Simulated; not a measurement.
Input and command of a calculation (plane waves; scalar-relativistic PAW potentials unless the input names others):

```yaml
crystal:
  lattice:
    - [4.5590177579, 0.0, 0.0]
    - [0.0, 4.5590177579, 0.0]
    - [0.0, 0.0, 3.3396933245]
  atoms:
    - { symbol: Nb, position: [0.0, 0.5, 0.5] }
    - { symbol: Nb, position: [0.5, 0.0, 0.5] }
    - { symbol: Nb, position: [0.5, 0.5, 0.0] }
    - { symbol: Pd, position: [0.0, 0.0, 0.0] }
basis:
  ecutwfc: 420
kpoints:
  mp_grid: { grid: [10, 10, 14] }
hamiltonian:
  xc: pbe
scf:
  occupations: { method: gaussian, width: 0.1 }
  algorithm: direct_min
output:
  forces: true
  eigenvalues: true
  stress: true
```

```bash
dft run input.yaml --threads 1 --pin off --max-ram 2560MiB --backend cpu --events-out ev --progress --plain --runs-dir out
```

Abridged log:
```
Basis set: ecut = 420 eV, 1387 PW (Γ), exchange–correlation on 64×64×48 points (8 copies of the dense FFT grid, shifted against one another)
Bands: 35, of which v1, the nominal top of the filled ones, is band 29 counted from 1 (28 counted from 0)
Symmetry: 16 space group operations
k-points: 168 of 1400
SCF iter   1: F=—  HF=-20630.140800 eV  |F-HF|=—  |Δ(HF+E_count)|=         —  Δρ=6.62e-3  dr2=5.72e-2  ethr=1.77e-3  ⟨swp⟩=5.3  Hψ=22365  notcnv=0
SCF iter   2: F=—  HF=-20630.134873 eV  |F-HF|=—  |Δ(HF+E_count)|=   5.93e-3  Δρ=2.21e-3  dr2=7.94e-3  ethr=1.00e-4  ⟨swp⟩=3.3  Hψ=12034  notcnv=0  defer=8
SCF iter   3: F=—  HF=-20630.133553 eV  |F-HF|=—  |Δ(HF+E_count)|=   1.32e-3  Δρ=6.28e-4  dr2=3.09e-4  ethr=5.22e-7  ⟨swp⟩=4.1  Hψ=24279  notcnv=0
SCF iter   4: F=—  HF=-20630.133450 eV  |F-HF|=—  |Δ(HF+E_count)|=   1.03e-4  Δρ=6.77e-5  dr2=2.74e-6  ethr=5.22e-7  ⟨swp⟩=2.2  Hψ=10801  notcnv=0
SCF iter   5: F=—  HF=-20630.133450 eV  |F-HF|=—  |Δ(HF+E_count)|=   4.85e-7  Δρ=1.02e-5  dr2=5.02e-8  ethr=4.80e-9  ⟨swp⟩=3.4  Hψ=13391  notcnv=0
SCF iter   6: F=-20630.133450 eV  HF=-20630.133450 eV  |F-HF|=2.27e-9  |Δ(HF+E_count)|=   1.40e-8  Δρ=1.85e-6  dr2=2.60e-9  ethr=8.81e-11  ⟨swp⟩=4.1  Hψ=13612  notcnv=0
the search or the solves at the SCF's close seem to have found levels that the self-consistency loop had missed (the run counts 3). By its estimate they hold under 1e-12 electrons; where the run keeps them, the occupations were computed again with them
at k=40 the final solves saw a level below the highest band solved there and did not take it into the band table (ε = 21.3377 eV); see output.eigenvalues in the input reference. By the run's occupations it would hold under 1e-12 electrons
SCF 1 converged in 6 iterations: F = -20630.133450 eV  dr2 = 2.60e-9
  Residual-converged pass: ⟨swp⟩=3.0  Hψ=11312  notcnv=0  max |occ|·‖R‖ = 6.6e-6 eV (tolerance 6.7e-6 eV) dr2=2.96e-9  dr2_onsite=1.07e-10  max |Δocc| = 5.4e-9
SCF converged after 6 iterations
Stability not checked: this state was not tested for a lower state beside it, because a direct minimisation reached the state, and no test of it is asked (direct_minimisation; see scf.lower_state_search)
Free energy (F): -20630.133450 eV
Harris-Foulkes:  -20630.133450 eV  (|F-HF|=2.27e-9)
Internal energy: -20630.111659 eV  (E = F + TS)
E sigma→0 (E₀):  -20630.122554 eV
Entropy (-TS):   -0.021791 eV (-5.448 meV/atom)
Fermi energy:    18.492096 eV
--- Forces (eV/Å), atoms counted from 1 ---
  atom   1  Nb     0.00000000     0.00000000     0.00000000
  atom   2  Nb     0.00000000     0.00000000     0.00000000
  atom   3  Nb     0.00000000     0.00000000     0.00000000
  atom   4  Pd     0.00000000     0.00000000     0.00000000
--- Stress (GPa, compression-positive) ---
        0.001228       0.000000       0.000000
        0.000000       0.001228       0.000000
        0.000000       0.000000      -0.007231
  P = ⅓ Tr σ = -0.0016 GPa (-0.016 kbar)
```

Apart from outputs, empty bands and the relaxation, which only the reference makes, the input differs from a reference run on usual settings in scf.algorithm: not typed → "direct_min". The reference, at the same geometry, ended its own course with pressure 0.00 GPa, largest force 0.000 eV/Å, no gap on the mesh. This run converged in 6 SCF iterations with an energy at zero smearing within 0.01 meV/atom of the reference's, pressure 0.00 GPa, largest force 0.000 eV/Å, no gap on the mesh.

Time: 40 s on 1 thread of Intel(R) Xeon(R) 6975P-C (Granite Rapids), on a shared host, peak memory 1.2 GiB.